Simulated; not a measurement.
**K2Li2C: balancing the decomposition**

These are results of DFT PBE, scalar-relativistic, plane waves, PAW, not measurements. All cells share a 420 eV cutoff and Γ-centred k meshes spaced at most about 0.3 Å⁻¹ (about 0.25 or finer for metals, 2π included). Spin is collinear in cells that carry moments; the others ran without spin or lost their moments.

Formation energies are uncorrected and refer to the elements' standard structures at the same level.

Temperature and zero-point effects are left out. The reference form of C is held partly by dispersion forces, which this level lacks. The magnetic state reached may not be the lowest.

A trial structure of K2Li2C (reached from: random cell; relaxed: space group P4/mmm (No. 123), a = 4.208 Å, c = 9.976 Å) has a formation energy of 0.565 eV/atom. At its composition the lowest mixture among the elements and 6 reference phases computed alike (known compounds that weren't computed, and may change it: KC10) consists of these:

| phase | source | ΔE_f (eV/atom) |
| --- | --- | --- |
| K (solid) | element | -0.001 |
| Li (solid) | element | -0.004 |
| KC8 (Fddd) | Materials Project | -0.032 |

The lowest database cells of K (-0.001) and Li (-0.004) lie slightly below the reference, hence the non-zero entries.

Q: Write the balanced decomposition and find its energy per atom, per formula unit and per mole of formula units.

A: Balancing K, Li and C gives 8 K2Li2C → 15 K + 16 Li + KC8. The left side holds 40 atoms, and the products take 15/40 (K), 16/40 (Li) and 9/40 (KC8) of them. The mixture therefore lies at 15/40 × (-0.001) + 16/40 × (-0.004) + 9/40 × (-0.032) = -0.009 eV/atom. The reaction energy is -0.009 − (0.565) = -0.574 eV/atom. Times 5 atoms that is -2.870 eV per K2Li2C, and times 96.485 it is -277 kJ per mole of K2Li2C. Decomposition is downhill, so the trial structure is unstable against this mixture.
